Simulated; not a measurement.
A distorted cell of Mg2Si (antifluorite type, space group Fm-3m):

```xyz
3
Lattice="0.0000 3.1899 3.1899 3.1899 0.0000 3.1899 3.1899 3.1899 0.0000" Properties=species:S:1:pos:R:3 pbc="T T T"
Si     0.0000     0.0000     0.0000
Mg     1.5950     1.5950     1.5950
Mg     4.7849     4.7849     4.7849
```

The numbers are results of r2SCAN (plane waves to 500 eV, PAW, scalar-relativistic), not measurements. k mesh 9×9×9 (Γ-centred), Fermi-Dirac smearing 0.05 eV. The energy includes the smearing's −TS. Compression counts positive. Mg2Si was relaxed with its symmetry unable to fall.

Q: What is the stress tensor (GPa)?

A: 
```
  -1.10     0.00     0.00
   0.00    -1.10     0.00
   0.00     0.00    -1.10
```
The pressure, a third of the trace, is -1.10 GPa.

Q: It is the relaxed cell deformed to V/V₀ = 1.020, (c/a)/(c/a)₀ = 1.000, c along z, fractional positions held. What is its energy relative to the relaxed cell?

A: 1.5 meV/atom.

(Under strain, the slope of the energy per volume gives the stress and its curvature an elastic modulus.)
